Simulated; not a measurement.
SrO:
```cif
data_O2Sr2
_chemical_formula_sum 'Sr2 O2'
_space_group_name_H-M_alt 'P63/mmc'
_space_group_IT_number 194
_space_group_name_Hall '-P 6c 2c'
_cell_length_a 3.54460
_cell_length_b 3.54460
_cell_length_c 6.19603
_cell_angle_alpha 90.000
_cell_angle_beta 90.000
_cell_angle_gamma 120.000
loop_
_atom_site_label
_atom_site_type_symbol
_atom_site_symmetry_multiplicity
_atom_site_Wyckoff_symbol
_atom_site_fract_x
_atom_site_fract_y
_atom_site_fract_z
_atom_site_occupancy
Sr1 Sr 2 c 0.33333 0.66667 0.25000 1
O1 O 2 a 0.00000 0.00000 0.00000 1
```

Relaxed at zero pressure with DFT-HSE06 with PAW potentials.

The volume is raised by 9 % and shape and atoms relax at that volume. What pressure results, and how do the axes share the change?

-6.4 GPa; a 3.1 %, b 3.1 %, c 2.5 %; the energy rises by 32 meV/atom.

The gap sampled on the k-mesh is 4.55 eV before. And after?

3.99 eV.

Give the new structure.


Space group P6₃/mmc (No. 194); a = 3.6549 Å, b = 3.6549 Å, c = 6.3521 Å, α = 90.00°, β = 90.00°, γ = 120.00°

| atom | site | symmetry | x | y | z |
|---|---|---|---|---|---|
| Sr | 2c | -6m2 | 0.3333 | 0.6667 | 0.2500 |
| O | 2a | -3m. | 0.0000 | 0.0000 | 0.0000 |

The phase is kept; no other phase was compared at this pressure.

Space group P6_3/mmc (anti-NiAs type: O on the Ni site, Sr on the As site). The workflow started from a Materials Project entry (that database holds measured and hypothetical structures alike); the Crystallography Open Database copy checked does not list it. It is not the phase usual at ambient conditions (space group No. 225). The cell was relaxed with HSE06 under the symmetry of its start; whether a distortion lowers the energy is not shown. Spin–orbit coupling is left out wherever it is not named.

Potentials: the later of the program's two PAW sets.
